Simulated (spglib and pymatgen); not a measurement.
```cif
data_Br2Co
_chemical_formula_sum 'Co1 Br2'
_space_group_name_H-M_alt 'P-3m1'
_space_group_IT_number 164
_space_group_name_Hall '-P 3 2"'
_cell_length_a 3.74319
_cell_length_b 3.74319
_cell_length_c 6.41283
_cell_angle_alpha 90.000
_cell_angle_beta 90.000
_cell_angle_gamma 120.000
loop_
_atom_site_label
_atom_site_type_symbol
_atom_site_symmetry_multiplicity
_atom_site_Wyckoff_symbol
_atom_site_fract_x
_atom_site_fract_y
_atom_site_fract_z
_atom_site_occupancy
Co1 Co 1 a 0.00000 0.00000 0.00000 1
Br1 Br 2 d 0.33333 0.66667 0.22196 1
```

### Question
How many optical modes are there at Γ, of which symmetry, and which show in IR and Raman spectra?

### Answer
Point group -3m, 3 atoms in the primitive cell, 9 modes. Γ = A1g + Eg + 2A2u + 2Eu. Acoustic: A2u + Eu. IR active: A2u + Eu. Raman active: A1g + Eg. Silent: none. (Labels as in phonopy's character tables, standard setting.)

Structure: Materials Project mp-30033, relaxed with DFT. Analysis: spglib and pymatgen, 0.01 Å.
